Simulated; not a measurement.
## MoW: computed property card

MoW:
```
MoW
1.0
    3.14198     0.00000     0.00000
    0.00000     3.14198     0.00000
    0.00000     0.00000     3.14198
Mo W
1 1
Direct
  0.00000   0.00000   0.00000
  0.50000   0.50000   0.50000
```

Space group Pm-3m (No. 221), CsCl type; conventional cell a = b = c = 3.142 Å, α = β = γ = 90.00°.

Method: DFT-PBEsol with PAW potentials. Structure relaxed to zero pressure with the same functional. Other levels are named where they apply.

Cell and energy:

```
Quantity                                                        Value
-----------------------------------------------------  --------------
Volume per atom                                              15.51 Å³
Density                                                   14.98 g/cm³
Formation energy from the elements (no fitted shifts)  -0.013 eV/atom
```

Electronic structure:

```
Quantity                                                                    Result
------------------------------------  --------------------------------------------
Electronic character                                             metallic (no gap)
Density of states at the Fermi level  0.50 states/eV per atom (mean over ±0.08 eV)
Gap with spin–orbit coupling                                       none (metallic)
```

Mechanics:

```
Quantity                                                                       Value
--------------------------------------------  --------------------------------------
Bulk modulus (Birch–Murnaghan fit)                                           300 GPa
Pressure derivative B′                                                           4.1
Elastic constants (relaxed ions, GPa)                C11 = 525, C12 = 190, C44 = 128
Mechanical stability                          stable (all eigenvalues of C positive)
Hill bulk and shear moduli                                           302 and 143 GPa
Young's modulus                                                              370 GPa
Poisson's ratio                                                                 0.30
Debye temperature from the elastic constants                                   411 K
```

Phonons:

```
Property                                        Value
-----------------------------  ----------------------
Highest zone-centre frequency                186 cm⁻¹
Zone-centre stability          no imaginary mode at Γ
```

The start of the workflow was typed in or built on a structure type; neither database checked (COD, Materials Project) lists it. Whether it is the stable phase at ambient conditions was not checked. The cell was relaxed with PBEsol under the symmetry of its start. No spin polarisation was allowed. As this level gives no gap, shear constants depend on the k-mesh and smearing (Fermi–Dirac, 0.1 eV here). As this level gives no gap, phonon frequencies hold no LO–TO term and depend on the k-mesh and smearing (Fermi–Dirac, 0.1 eV here). The references are the lowest solids computed at this level, not always the standard phases. Scalar-relativistic: spin–orbit coupling is off unless named, which matters more the heavier the elements.

Potentials: the earlier of the program's two PAW sets. The files were generated under PBE; for other functionals the program regenerates the frozen cores, and for LDA and PBEsol the local potential too.
